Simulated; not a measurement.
An input:

Input:
```yaml
crystal:
  lattice:
    - [-2.4383074312, 2.4383074312, 2.4383074312]
    - [2.4383074312, -2.4383074312, 2.4383074312]
    - [2.4383074312, 2.4383074312, -2.4383074312]
  atoms:
    - { symbol: Ba, position: [0.0, 0.0, 0.0] }
kpoints:
  mp_grid: { grid: [12, 12, 12] }
  band_path:
    path:
      - [[0.0, 0.0, 0.0], [0.5, -0.5, 0.5], [0.0, 0.0, 0.5], [0.0, 0.0, 0.0], [0.25, 0.25, 0.25], [0.5, -0.5, 0.5]]  # Γ-H-N-Γ-P-H
      - [[0.25, 0.25, 0.25], [0.0, 0.0, 0.5]]  # P-N
    npoints: 18
basis: { xc_grid: 2 }
hamiltonian:
  xc: pbesol
  pseudopotentials: { paw: { folder: ./paw }, kind: paw }
scf:
  n_extra_bands: 8
  convergence: { dr2_threshold: 0.0000000001 }
  occupations: { method: gaussian, width: 0.1 }
checkpoint: { write: metal.run }
output:
  forces: true
  stress: true
  eigenvalues: true
  cutoff_correction: 700 eV
  dos:
    e_range: [-15.0, 12.0]
    de: 0.05
    nscf_kmesh: { grid: [18, 18, 18] }
    projected: { site_lists: { cell: [Ba] } }
```

**Question.** How many symmetry operations and irreducible k-points will the run report?

**Answer.** 48 operations, 72 of 1728 k-points.

**Question.** With a cutoff of 420 eV, how many plane waves at Γ?

**Answer.** 1157.

It took roughly 15 core-seconds on shared server cores.

Space group Im-3m (bcc (W type)). Symmetry was held in the PBEsol relaxation. Spin–orbit coupling is left out wherever it is not named.

Potentials: the earlier of the program's two PAW sets. The files were generated under PBE; for other functionals the program regenerates the frozen cores, and for LDA and PBEsol the local potential too.

The program is a plane-wave DFT code.
